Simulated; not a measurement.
**Question.** Band gap from PBE minus that from r²SCAN (eV), each on its own relaxed cell (plane waves, PAW; no spin–orbit coupling, no Hubbard U), over 12 phases of the class «oxides of main-group metals» (SiO2, ZnO and an oxynitride are counted in): what sign and size do you expect?

**Answer.** Mean -0.86 eV, median -0.77 eV, mean absolute 0.86 eV; eight in ten lie between -1.28 and -0.50 eV, and 0 % are above zero.

Some cases that may be named, with their rank among the 12 from the lowest: SiO2, rutile -1.48 eV (rank 1); Al2O3, corundum -1.29 eV (rank 2); SiO2, P4_12_12 (Si on 4a, O on 8b) -0.83 eV (rank 6); MgAl3N3O, Pm (Pearson symbol mP8) -0.70 eV (rank 7); ZnO, wurtzite -0.49 eV (rank 11); SrO, rock salt -0.47 eV (rank 12).

The phases are those computed here (of each formula those with measured values and the lowest at some level), not a balanced benchmark, and neither functional is the truth. Pairs that end in unlike spin orders or unlike minima (c/a over 6 % apart, 30 % for weakly bound crystals), magnets with 4f shells, solids of gases and phases set aside for tests are left out.

Hypothetical cell, built by geometry and not in the databases checked: MgAl3N3O, Pm (Pearson symbol mP8). Not the usual ambient phase (quartz): SiO2, rutile (stishovite) and SiO2, P4_12_12 (α-cristobalite). All cells were relaxed under the symmetry of their starts (and spin orders); stability against distortions was not tested throughout. Spin–orbit coupling is left out wherever it is not named.

Potentials: the earlier of the program's two PAW sets.

The program is a plane-wave DFT code.
